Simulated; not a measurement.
CuF$_{2}$:
```yaml
crystal:
  lattice:
    - [3.38547, 0.00000, 0.00000]
    - [0.00000, 4.69412, 0.00000]
    - [-2.68941, 0.00000, 4.66239]
  atoms:
    - { symbol: Cu, position: [0.00000, 0.00000, 0.00000] }
    - { symbol: Cu, position: [0.00000, 0.50000, 0.50000] }
    - { symbol: F, position: [0.22854, 0.29083, 0.29037] }
    - { symbol: F, position: [0.77146, 0.79083, 0.20963] }
    - { symbol: F, position: [0.77146, 0.70917, 0.70963] }
    - { symbol: F, position: [0.22854, 0.20917, 0.79037] }
```

Relaxed with PBE.

Q: Which orbitals make up the states near the Fermi level in DFT-PBE with PAW potentials?

A: Within 0.5 eV of the Fermi level: Cu 3d 67 %, F 2p 30 %. Projections are on Löwdin-orthogonalised atomic valence shells; empty p or d shells of many metals are not among them.

Q: Tabulate the density of states.

A: States/eV per cell of 6 atoms, in 0.25 eV bins, energy from the Fermi level.

```csv
E (eV),total,F 2p,Cu 3d,Cu 4s
-7.20,0.00,0.00,0.00,0.00
-6.95,0.37,0.29,0.03,0.05
-6.70,1.70,1.33,0.15,0.21
-6.45,4.88,3.74,0.61,0.48
-6.20,3.60,2.80,0.47,0.27
-5.95,4.36,3.24,0.96,0.12
-5.70,3.42,2.55,0.78,0.05
-5.45,6.48,5.28,1.05,0.06
-5.20,7.20,6.07,0.99,0.05
-4.95,6.55,5.37,1.05,0.06
-4.70,5.79,4.68,0.99,0.06
-4.45,9.00,7.32,1.54,0.06
-4.20,7.26,6.12,1.00,0.07
-3.95,7.42,6.31,0.98,0.07
-3.70,5.81,4.72,1.02,0.04
-3.45,4.31,3.60,0.68,0.02
-3.20,6.73,6.13,0.56,0.01
-2.95,8.11,7.58,0.47,0.02
-2.70,3.02,2.82,0.19,0.00
-2.45,0.00,0.00,0.00,0.00
-2.20,0.00,0.00,0.00,0.00
-1.95,0.22,0.01,0.21,0.00
-1.70,4.74,0.36,4.35,0.01
-1.45,18.44,1.46,16.77,0.07
-1.20,16.12,1.88,14.06,0.07
-0.95,14.59,2.52,11.73,0.12
-0.70,8.68,1.44,6.91,0.19
-0.45,2.57,0.63,1.86,0.04
-0.20,5.62,1.61,3.86,0.03
0.05,3.48,1.10,2.27,0.03
0.30,2.92,1.01,1.84,0.02
0.55,1.71,0.64,1.04,0.00
0.80,0.91,0.36,0.54,0.00
1.05,0.00,0.00,0.00,0.00
1.30,0.00,0.00,0.00,0.00
1.55,0.00,0.00,0.00,0.00
1.80,0.00,0.00,0.00,0.00
2.05,0.00,0.00,0.00,0.00
2.30,0.00,0.00,0.00,0.00
2.55,0.00,0.00,0.00,0.00
2.80,0.00,0.00,0.00,0.00
3.05,0.00,0.00,0.00,0.00
3.30,0.04,0.00,0.00,0.03
3.55,0.12,0.00,0.00,0.09
3.80,0.17,0.01,0.00,0.12
4.05,0.22,0.02,0.01,0.16
4.30,0.27,0.02,0.01,0.20
4.55,0.32,0.03,0.01,0.23
4.80,0.37,0.04,0.01,0.27
```

Space group P2_1/c. The workflow started from an entry of the Crystallography Open Database (COD). Its standing as an ambient phase is unchecked. The PBE relaxation kept the symmetry of its start; whether a distortion lowers the energy is not shown. The run is not spin-polarised. No Hubbard U is applied. Without spin polarisation and U, an open-shell compound can come out a false metal.

Potentials: the later of the program's two PAW sets.
